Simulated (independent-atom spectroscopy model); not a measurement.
## Electron backscattering and penetration of SrLa₂S₄

Material: SrLa₂S₄, density 4.795 g/cm³ (from a DFT-relaxed cell). Simulated by single-scattering Monte Carlo in a thick homogeneous target (6000 tracks per energy, so values carry statistical noise): Dirac partial-wave elastic cross sections of free atoms and continuous slowing down by the Joy-Luo formula, without straggling or secondary electrons. Tracks are followed down to 3 % of the beam energy or 100 eV, whichever is larger.

Input settings:

```yaml
task: "sem"
elements: ["Sr", "La", "S"]
counts: [1, 2, 4]
density: 4.795   # g/cm^3
beam_energy: [5, 10, 50]   # keV
tilt: 0   # deg
```

Beam tilt 0° from the normal.

```
beam (keV)  backscatter coefficient  mean exit energy / beam energy  depth holding 99 % of tracks (nm)  median deposition depth (nm)  radius holding 90 % of exits (nm)
         5                     0.34                            0.72                                220                            67                                110
        10                     0.35                            0.71                                650                           190                                350
        50                     0.37                            0.72                               8900                          2600                               4900
```

Run: 3.0 s of CPU time on 1 thread of Intel(R) Xeon(R) Processor @ 2.60GHz (shared host), peak memory 0.87 GiB.
